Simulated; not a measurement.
BaTiO3 started in space group R3m (No. 160; Ba on 3a, Ti on 3a, O on 9b) at seven volumes, LDA in a plane-wave PAW code, shape and atoms relaxed at each. At the two smallest volumes it relaxed to the cubic perovskite, Pm-3m; at the other five it stayed R3m. One row is withheld.

```json
[
 {"V (Å³/atom)": "11.173", "P (GPa)": "20.50"},
 {"V (Å³/atom)": "11.541", "P (GPa)": "?"},
 {"V (Å³/atom)": "11.910", "P (GPa)": "5.00"},
 {"V (Å³/atom)": "12.278", "P (GPa)": "-0.01"},
 {"V (Å³/atom)": "12.646", "P (GPa)": "-3.88"},
 {"V (Å³/atom)": "13.015", "P (GPa)": "-6.85"},
 {"V (Å³/atom)": "13.383", "P (GPa)": "-9.14"}
]
```

**Question.** Fit the shown pressures and predict the withheld one.

**Answer.** P = (3/2)B₀(x^(7/2) − x^(5/2))[1 + (3/4)(B′ − 4)(x − 1)] with x = (V₀/V)^(2/3). Least squares on the six rows gives V₀ = 12.275 Å³/atom, B₀ = 150 GPa, B′ = 8.09. At V = 11.541, x = 1.0420 and P = 11.81 GPa. The run itself gave 11.91 GPa. The fit spans the change from R3m to cubic, so its B₀ and B′ describe the joined curve and are not the constants of either phase.

R3m is a known low-temperature phase of the composition. At the volume of near-zero pressure the LDA relaxation kept this symmetry, and phonons on a q-mesh show no instability there. No spin polarisation was allowed. Scalar-relativistic: spin–orbit coupling is off unless named, which matters more the heavier the elements.

Potentials: the later of the program's two PAW sets.
